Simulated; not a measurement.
## AlReSi: what symmetry allows forces and stress to be

```
Al Si Re
1.0
    -1.59570    1.62266    4.05243
     1.59570   -1.62266    4.05243
     1.57161    1.59856   -4.05243
Al Si Re
1 1 1
Direct
  0.66178 0.66178 0.00000
  0.34132 0.34132 0.00000
  0.99690 0.99690 0.00000
```

Theory: DFT PBE, scalar-relativistic, plane waves, PAW.

Plane waves to 420 eV, a k mesh through Γ of 16×16×16 on the computed 3-atom cell and Gaussian smearing (0.10 eV); no spin polarisation.

This distorted cell has space group C2, with 2 operations.

Task: Without a calculation: in which directions can each atom feel a force?

Result: A force must be left unchanged by every operation that keeps its atom in place, so it lies in the space that those operations leave fixed. Atoms that the group maps onto each other feel forces of one size.
```json
{"atom": "Al1", "site symmetry": "2", "operations at the site": "2", "equivalent to atom": "1", "allowed force (Cartesian)": "along (0.00, 0.00, 1.00)"}
{"atom": "Si2", "site symmetry": "2", "operations at the site": "2", "equivalent to atom": "2", "allowed force (Cartesian)": "along (0.00, 0.00, 1.00)"}
{"atom": "Re3", "site symmetry": "2", "operations at the site": "2", "equivalent to atom": "3", "allowed force (Cartesian)": "along (0.00, 0.00, 1.00)"}
```

That leaves 3 independent force components of 9, tied by 1 condition that the forces sum to zero, so 2 remain. A relaxation in this cell that keeps the symmetry moves the atoms in these directions alone.

Task: And the stress tensor?

Result: It must be invariant under the point group, which leaves 4 independent components: yz, xz vanish.

Task: Do the computed values obey this?

Result: Yes. Forces (eV/Å):
```
Al1  0.000  0.000  0.847
Si2  0.000  0.000 -0.139
Re3  0.000  0.000 -0.708
```

Stress (GPa, compression positive, xx yy zz yz xz xy): 2.36 -2.17 -1.81 0.00 0.00 2.67. The program imposes the same operations on density, forces and stress, so this confirms the analysis and is no independent test of the calculation.

Spin–orbit coupling is left out, which can shift energies with elements as heavy as these.

Cost: the PBE single point behind this (3 atoms in its input) took 45 s of wall time on one thread (processor not recorded). The program was a development build.
